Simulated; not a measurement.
Input:

Input:
```yaml
crystal:
  lattice:
    - [4.800125, 0.0, 0.0]
    - [0.0, 5.498819, 0.0]
    - [0.0, 0.0, 33.0]
  periodic: [true, true, false]
  atoms:
    - { symbol: Bi, position: [0.0, 0.0, 0.5537591] }
    - { symbol: Bi, position: [0.5, 0.5, 0.4462409] }
    - { symbol: Bi, position: [0.5, 0.61986, 0.5408314] }
    - { symbol: Bi, position: [0.0, 0.11986, 0.4591686] }
kpoints:
  mp_grid: { grid: [8, 8, 1] }
basis: { xc_grid: 2 }
hamiltonian:
  xc: pbe
  pseudopotentials: { kind: paw }
scf:
  occupations: { method: gaussian, width: 0.1 }
relax:
  f_tol: 0.02
  max_steps: 150
  cell: {}
output:
  eigenvalues: true
```

Output (shortened):

```
Pseudopotential: Bi, paw, valence charge 15
Functional definition: PBE
Crystal: 4 atoms, lattice volume = 871.036 Å³
Basis set: ecut = 420 eV, 16981 PW (Γ), exchange–correlation on 72×80×450 points (8 copies of the dense FFT grid, shifted against one another)
Bands: 36, of which v1, the nominal top of the filled ones, is band 30 counted from 1 (29 counted from 0)
Symmetry: 4 space group operations
Space group: Pmn21 (ITA 31), of the structure as read, at distance tolerance 9.6e-5 Å
k-points: 25 of 64 (time reversal used)
SCF 1 converged in 7 iterations: F = -49585.356734 eV  dr2 = 4.09e-8
relax step   1: F+E_penalty+E_count = -49585.35673399 eV  Δ(F+E_penalty+E_count) = +0.000e0 eV  max|allowed force component| = 7.763e-1 eV/Å  Δτ_max = 0.0000 Å  P = -2.733 N/m  Ω = 871.036 Å³  fix = [c, alpha, beta]  reactions: c +0.000 N/m  (7 SCF iters, dr2 …
Crystal: 4 atoms, lattice volume = 829.507 Å³
Basis set: ecut = 420 eV, 16101 PW (Γ), exchange–correlation on 72×80×450 points (8 copies of the dense FFT grid, shifted against one another)
SCF 2 converged in 7 iterations: F = -49585.634709 eV  dr2 = 6.57e-8
relax step   2: F+E_penalty+E_count = -49585.63470905 eV  Δ(F+E_penalty+E_count) = -2.780e-1 eV  max|allowed force component| = 4.056e-1 eV/Å  Δτ_max = 0.1943 Å  P = -0.969 N/m  Ω = 829.507 Å³  energy of the carried Pulay correction = +1.213e-3 eV  fix = [c, …
Crystal: 4 atoms, lattice volume = 795.517 Å³
Basis set: ecut = 420 eV, 15617 PW (Γ), exchange–correlation on 72×80×450 points (8 copies of the dense FFT grid, shifted against one another)
SCF 3 converged in 7 iterations: F = -49585.733727 eV  dr2 = 2.18e-8
relax step   3: F+E_penalty+E_count = -49585.73372654 eV  Δ(F+E_penalty+E_count) = -9.902e-2 eV  max|allowed force component| = 2.746e-2 eV/Å  Δτ_max = 0.1084 Å  P = -0.699 N/m  Ω = 795.517 Å³  energy of the carried Pulay correction = +2.252e-3 eV  fix = [c, …
Crystal: 4 atoms, lattice volume = 758.597 Å³
Basis set: ecut = 420 eV, 14901 PW (Γ), exchange–correlation on 72×80×450 points (8 copies of the dense FFT grid, shifted against one another)
SCF 4 converged in 7 iterations: F = -49585.753004 eV  dr2 = 6.66e-9
relax step   4: F+E_penalty+E_count = -49585.75300446 eV  Δ(F+E_penalty+E_count) = -1.928e-2 eV  max|allowed force component| = 6.874e-2 eV/Å  Δτ_max = 0.0470 Å  P = +0.235 N/m  Ω = 758.597 Å³  energy of the carried Pulay correction = +3.429e-3 eV  fix = [c, …
Crystal: 4 atoms, lattice volume = 752.982 Å³
Basis set: ecut = 420 eV, 14805 PW (Γ), exchange–correlation on 72×80×450 points (8 copies of the dense FFT grid, shifted against one another)
the search or the solves at the SCF's close seem to have found levels that the self-consistency loop had missed (the run counts 1) …
SCF 5 converged in 8 iterations: F = -49585.771598 eV  dr2 = 5.59e-8
relax step   5: F+E_penalty+E_count = -49585.77159793 eV  Δ(F+E_penalty+E_count) = -1.859e-2 eV  max|allowed force component| = 1.341e-1 eV/Å  Δτ_max = 0.2000 Å  P = -0.306 N/m  Ω = 752.982 Å³  energy of the carried Pulay correction = +3.612e-3 eV  fix = [c, …
Crystal: 4 atoms, lattice volume = 748.047 Å³
Basis set: ecut = 420 eV, 14733 PW (Γ), exchange–correlation on 72×80×450 points (8 copies of the dense FFT grid, shifted against one another)
SCF 6 converged in 6 iterations: F = -49585.785960 eV  dr2 = 3.15e-7
relax step   6: F+E_penalty+E_count = -49585.78596023 eV  Δ(F+E_penalty+E_count) = -1.436e-2 eV  max|allowed force component| = 4.655e-2 eV/Å  Δτ_max = 0.0915 Å  P = +0.041 N/m  Ω = 748.047 Å³  energy of the carried Pulay correction = +3.775e-3 eV  fix = [c, …
Crystal: 4 atoms, lattice volume = 733.506 Å³
Basis set: ecut = 420 eV, 14345 PW (Γ), exchange–correlation on 72×80×450 points (8 copies of the dense FFT grid, shifted against one another)
SCF 7 converged in 6 iterations: F = -49585.791868 eV  dr2 = 8.93e-8
relax step   7: F+E_penalty+E_count = -49585.79186787 eV  Δ(F+E_penalty+E_count) = -5.908e-3 eV  max|allowed force component| = 2.663e-2 eV/Å  Δτ_max = 0.0481 Å  P = +0.192 N/m  Ω = 733.506 Å³  energy of the carried Pulay correction = +4.260e-3 eV  fix = [c, …
Crystal: 4 atoms, lattice volume = 737.854 Å³
Basis set: ecut = 420 eV, 14425 PW (Γ), exchange–correlation on 72×80×450 points (8 copies of the dense FFT grid, shifted against one another)
SCF 8 converged in 5 iterations: F = -49585.789613 eV  dr2 = 4.36e-8
relax step   8: F+E_penalty+E_count = -49585.78961260 eV  Δ(F+E_penalty+E_count) = +2.255e-3 eV  max|allowed force component| = 8.683e-2 eV/Å  Δτ_max = 0.0160 Å  P = -0.178 N/m  Ω = 737.854 Å³  energy of the carried Pulay correction = +4.114e-3 eV  fix = [c, …
Crystal: 4 atoms, lattice volume = 735.276 Å³
Basis set: ecut = 420 eV, 14377 PW (Γ), exchange–correlation on 72×80×450 points (8 copies of the dense FFT grid, shifted against one another)
SCF 9 converged in 8 iterations: F = -49585.792801 eV  dr2 = 1.89e-11
relax step   9: F+E_penalty+E_count = -49585.79280102 eV  Δ(F+E_penalty+E_count) = -9.331e-4 eV  max|allowed force component| = 1.802e-2 eV/Å  Δτ_max = 0.0101 Å  P = +0.027 N/m  Ω = 735.276 Å³  energy of the carried Pulay correction = +4.200e-3 eV  fix = [c, …
Crystal: 4 atoms, lattice volume = 735.066 Å³
SCF 10 converged in 6 iterations: F = -49585.793221 eV  dr2 = 8.28e-10
relax step  10: F+E_penalty+E_count = -49585.79322126 eV  Δ(F+E_penalty+E_count) = -4.202e-4 eV  max|allowed force component| = 5.045e-3 eV/Å  Δτ_max = 0.0042 Å  P = +0.001 N/m  Ω = 735.066 Å³  energy of the carried Pulay correction = +4.207e-3 eV  fix = [c, …
Crystal: 4 atoms, lattice volume = 735.066 Å³
Basis set: ecut = 420 eV, 14377 PW (Γ), exchange–correlation on 64×72×450 points (8 copies of the dense FFT grid, shifted against one another)
SCF 11 converged in 7 iterations: F = -49585.789640 eV  dr2 = 9.23e-12
relax step  11: F+E_penalty+E_count = -49585.78963956 eV  Δ(F+E_penalty+E_count) = +3.582e-3 eV  max|allowed force component| = 4.940e-3 eV/Å  Δτ_max = 0.0000 Å  P = -0.007 N/m  Ω = 735.066 Å³  fix = [c, alpha, beta]  reactions: c +0.000 N/m  stress off …
SCF converged after 7 iterations
Free energy (F): -49585.789640 eV
Harris-Foulkes:  -49585.789640 eV  (|F-HF|=8.00e-11)
Internal energy: -49585.789278 eV  (E = F + TS)
E sigma→0 (E₀):  -49585.789459 eV
Entropy (-TS):   -0.000362 eV (-0.090 meV/atom)
Fermi energy:    -3.682506 eV
--- Per-component energies (eV) ---
  E_band       = -1240.558447
  E_kinetic    = 1207.964436
  E_local      = -99949.221658  (includes V_loc(G=0)·N_el)
  E_nonlocal   = 2237.399699
  E_hartree    = 48490.964586
  E_xc         = -602.793336
  E_vxc        = -573.854410  (∫ρ·V_xc dr)
  E_paw        = -42653.143000  (= ΣΔE_a)
  E_vpaw       = -1144.774037  (= ΣTr[D̂ρ^β])
  E_aug_tail   = -0.001753  (compensation charges beyond the density's cutoff)
  E_ewald      = 41683.041749
  E_smearing   = -0.000362  (= −TS)
  E_closure    = 0.000000  (closes the sum)
  Σ components = -49585.789640   (vs F -49585.789640, Δ=0.00e0)
--- Forces (eV/Å), atoms counted from 1 ---
  atom   1  Bi     0.00000000     0.00127512    -0.00145729
  atom   2  Bi     0.00000000     0.00127512     0.00145729
  atom   3  Bi     0.00000000    -0.00127507    -0.00493956
  atom   4  Bi     0.00000000    -0.00127507     0.00493956
  max |Σ_I F_I| component: 9.43e-8 eV/Å
--- 2D stress c σ (N/m, compression-positive) ---
        0.001543       0.000000       0.000000
        0.000000      -0.014996       0.000000
        0.000000       0.000000       0.000000
  P = ½ c Tr σ = -0.0067 N/m
--- Band table (eV; the first three rows and the last of 25) ---
  k-point 0: bands = ["-26.6396", "-26.6289", "-26.6129", "-26.5619", "-26.5200", "-26.5140", "-26.5064", "-26.4947", "-26.4612", "-26.4571", "-26.3691", "-26.3682", "-26.3598", "-26.3277", "-26.3269", "-26.3243", "-26.3082", "-26.2346", "-26.2332", …
  k-point 1: bands = ["-26.6368", "-26.6224", "-26.6083", "-26.5639", "-26.5187", "-26.5108", "-26.5045", "-26.4947", "-26.4644", "-26.4591", "-26.3666", "-26.3630", "-26.3585", "-26.3296", "-26.3292", "-26.3242", "-26.3098", "-26.2410", "-26.2363", …
  k-point 2: bands = ["-26.6287", "-26.6053", "-26.5965", "-26.5714", "-26.5155", "-26.5023", "-26.5006", "-26.4915", "-26.4723", "-26.4642", "-26.3603", "-26.3553", "-26.3534", "-26.3352", "-26.3338", "-26.3230", "-26.3114", "-26.2571", "-26.2517", …
  k-point 24: bands = ["-26.6303", "-26.6303", "-26.5330", "-26.5330", "-26.5014", "-26.5014", "-26.4678", "-26.4678", "-26.4517", "-26.4517", "-26.3718", "-26.3718", "-26.3646", "-26.3646", "-26.3589", "-26.3589", "-26.3211", "-26.3211", "-26.2345", …
  ° read free of the cell's end (the report's vacuum.weakly_bound_levels)
--- Relaxed structure (10 steps of the walk, 9 accepted, 1 SCFs on fresh bases) ---
  F+E_penalty+E_count = -49585.78963956 eV   max|allowed force component| = 4.940e-3 eV/Å   (the final SCF, on the basis selected at the relaxed cell)
  cell:  # Å, volume = 735.0657 Å³
    - [4.576518389007866, 0.0, 0.0]
    - [0.0, 4.867175563501882, 0.0]
    - [0.0, 0.0, 33.0]
  atoms:
    - { symbol: Bi, position: [0.0, 0.021340472852825393, 0.552901604329492] }
    - { symbol: Bi, position: [0.5, 0.5213404728528254, 0.44709839567050796] }
    - { symbol: Bi, position: [0.5, 0.5985195271471745, 0.5381375278253158] }
    - { symbol: Bi, position: [0.0, 0.09851952714717457, 0.461862472174684] }
```

Cost: very roughly 17 core-minutes on shared cores.

Space group Pmn2_1 (polar puckered (GeS)-type). The layer was typed in or built on a layer type; whether it exists free-standing was not checked. Symmetry was held in the PBE relaxation; whether a distortion lowers the energy is not shown. Scalar-relativistic: spin–orbit coupling is off unless named, which matters more the heavier the elements.

Potentials: the later of the program's two PAW sets.

The program is a plane-wave DFT code.
